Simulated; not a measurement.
Theory: DFT PBE, scalar-relativistic, plane waves, PAW, and for the lanthanide a 4f-in-core norm-conserving potential. All cells share a 660 eV cutoff and Γ-centred k meshes spaced at most about 0.3 Å⁻¹ (about 0.25 or finer for metals, 2π included). No spin polarisation.

Each guess is relaxed in cell and atoms at zero pressure, on a coarse mesh first where it starts far from rest and then on a converged one. The steps can't lower the symmetry of the start, but it can rise. Energies are static (0 K, no zero-point motion).

Two unrelaxed guesses for NdPbI₄:

A.

```cif
data_structure
_symmetry_space_group_name_H-M 'F-43m'
_symmetry_Int_Tables_number 216
_cell_length_a 9.5248
_cell_length_b 9.5248
_cell_length_c 9.5248
_cell_angle_alpha 90.000
_cell_angle_beta 90.000
_cell_angle_gamma 90.000
_cell_volume 864.10
loop_
_atom_site_label
_atom_site_type_symbol
_atom_site_symmetry_multiplicity
_atom_site_Wyckoff_symbol
_atom_site_fract_x
_atom_site_fract_y
_atom_site_fract_z
_atom_site_occupancy
Nd1 Nd 4 c 0.25000 0.25000 0.25000 1
Pb1 Pb 4 a 0.00000 0.00000 0.00000 1
I1 I 16 e 0.87615 0.37615 0.12385 1
```

B.

```cif
data_structure
_symmetry_space_group_name_H-M 'P4/mmm'
_symmetry_Int_Tables_number 123
_cell_length_a 5.1679
_cell_length_b 5.1679
_cell_length_c 7.4814
_cell_angle_alpha 90.000
_cell_angle_beta 90.000
_cell_angle_gamma 90.000
_cell_volume 199.80
loop_
_atom_site_label
_atom_site_type_symbol
_atom_site_symmetry_multiplicity
_atom_site_Wyckoff_symbol
_atom_site_fract_x
_atom_site_fract_y
_atom_site_fract_z
_atom_site_occupancy
Nd1 Nd 1 d 0.50000 0.50000 0.50000 1
Pb1 Pb 1 a 0.00000 0.00000 0.00000 1
I1 I 4 i 0.50000 0.00000 0.73128 1
```

Question: Do they relax into the same structure? If not, which is lower?

Answer: No. B ends lower, by 1.09 eV/atom. A: F-43m at 36.0 Å³/atom → F-43m at 37.7 Å³/atom; B: P4/mmm at 33.3 Å³/atom → P4/mmm at 40.2 Å³/atom. Counting I atoms around Nd and Pb (those within 1.25 times the shortest such distance or 1.15 times the sum of covalent radii, 1.27 where that leaves under three; the shortest distance is added where it exceeds 1.18 times the sum of covalent radii), the end of A has Nd 12, Pb 12 from 4.0 Å and the end of B has Nd 8, Pb 8 from 3.5 Å. End of A. Conventional cell: a = 9.675 Å. Nd is surrounded by 12 I at 4.01 Å and 4 Pb at 4.19 Å; Pb is surrounded by 12 I at 4.01 Å and 4 Nd at 4.19 Å; around I lie 6 I at 3.41–3.43 Å, 3 Nd at 4.01 Å and 3 Pb at 4.01 Å. End of B. Conventional cell: a = 5.496 Å, c = 7.990 Å. Nd has 8 I at 3.34 Å; around Pb lie 8 I at 3.45 Å; I has 2 Nd at 3.34 Å, 2 Pb at 3.45 Å, 5 I at 3.81–3.89 Å and 1 I at 4.18 Å.

Ends held by symmetry can be saddle points. Spin–orbit coupling, which can matter for I and Pb, is left out. In P4/mmm, F-43m an odd number of valence electrons (the lanthanide is held trivalent, its 4f shell in the core) allows no gap without spin; another valence of the lanthanide, a larger cell or a magnetic state could open one.

The lanthanide is trivalent by construction, without f bands, f moments or other valences.
